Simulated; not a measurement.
A starting guess for GeW:

```
CELL_PARAMETERS angstrom
      0.00000     2.81867     2.81867
      2.81867     0.00000     2.81867
      2.81867     2.81867     0.00000
ATOMIC_POSITIONS crystal
  Ge 0.00000 0.00000 0.00000
  W  0.50000 0.50000 0.50000
```

Task: What pressure does PBE in a plane-wave PAW code find here?

Result: -24.9 GPa.

Task: Cell and atoms are relaxed under the start's symmetry. What changes?

Result: The volume shrinks by 23.5 % and the energy changes by -526 meV/atom; space group Fm-3m. Structure at the end of this first relaxation, on a coarse k-mesh:
```
CELL_PARAMETERS angstrom
      0.00000     2.57751     2.57751
      2.57751     0.00000     2.57751
      2.57751     2.57751     0.00000
ATOMIC_POSITIONS crystal
  Ge 0.00000 0.00000 0.00000
  W  0.50000 0.50000 0.50000
```

A made-up cell: these elements were put on the sites of a structure type; neither database checked (COD, Materials Project) lists it. Its standing as an ambient phase is unchecked. The cell was relaxed with PBE under the symmetry of its start; whether a distortion lowers the energy is not shown. No spin polarisation was allowed. Scalar-relativistic: spin–orbit coupling is off unless named, which matters more the heavier the elements.

Potentials: the later of the program's two PAW sets.
